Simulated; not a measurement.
Here is the system:

Pd₃Au:
```yaml
crystal:
  lattice:
    - [3.96117, 0.00000, 0.00000]
    - [0.00000, 3.96117, 0.00000]
    - [0.00000, 0.00000, 3.96117]
  atoms:
    - { symbol: Pd, position: [0.50000, 0.50000, 0.00000] }
    - { symbol: Pd, position: [0.00000, 0.50000, 0.50000] }
    - { symbol: Pd, position: [0.50000, 0.00000, 0.50000] }
    - { symbol: Au, position: [0.00000, 0.00000, 0.00000] }
```

This is the r²SCAN-relaxed structure.

**Question.** All from the unnamed program at the r²SCAN level (PAW), unless another level is named. Estimate the formation energy from the elements (no fitted shifts).

**Answer.** -0.067 eV/atom.

**Question.** Give the density of states at the Fermi level.

**Answer.** 1.2 states/eV per atom (mean over ±0.08 eV).

Space group Pm-3m (Cu3Au type). The workflow started from a Materials Project entry (that database holds measured and hypothetical structures alike); the Crystallography Open Database copy checked does not list it. With Pd and Au taken as one species the cell has the higher symmetry Fm-3m, so it may be an ordered model of a mixed-site phase. Its standing as an ambient phase is unchecked. The cell was relaxed with r²SCAN under the symmetry of its start; its stability against distortions is not shown here. No spin polarisation was allowed. The references are the lowest solids computed at this level, not always the standard phases. Spin–orbit coupling is left out wherever it is not named.

Potentials: the later of the program's two PAW sets.
